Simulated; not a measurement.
Input:

CdSe:
Space group F-43m (No. 216); a = 6.196 Å, b = 6.196 Å, c = 6.196 Å, α = 90.00°, β = 90.00°, γ = 90.00°

| atom | site | symmetry | x | y | z |
|---|---|---|---|---|---|
| Se | 4c | -43m | 0.2500 | 0.2500 | 0.2500 |
| Cd | 4a | -43m | 0.0000 | 0.0000 | 0.0000 |
(The calculation used a cell of 2 atoms; values per cell refer to that cell.)

This is the PBE-relaxed structure.

Question: All from PBE in a plane-wave PAW code, unless another level is named. Give the Born charges (a third of the trace).

Answer: Se -2.32, Cd +2.32 e.

Question: Give the static dielectric constant ε0 (ions relaxed, cell fixed).

Answer: 12.1.

Question: What about the Bader charges?

Answer: Se -0.72, Cd +0.72 e.

Question: Predict the electronic dielectric constant ε∞ (DFPT).

Answer: 8.09.

Symmetry was held in the PBE relaxation; phonons on a q-mesh show no instability. Scalar-relativistic: spin–orbit coupling is off unless named, which matters more the heavier the elements.

Potentials: the later of the program's two PAW sets.
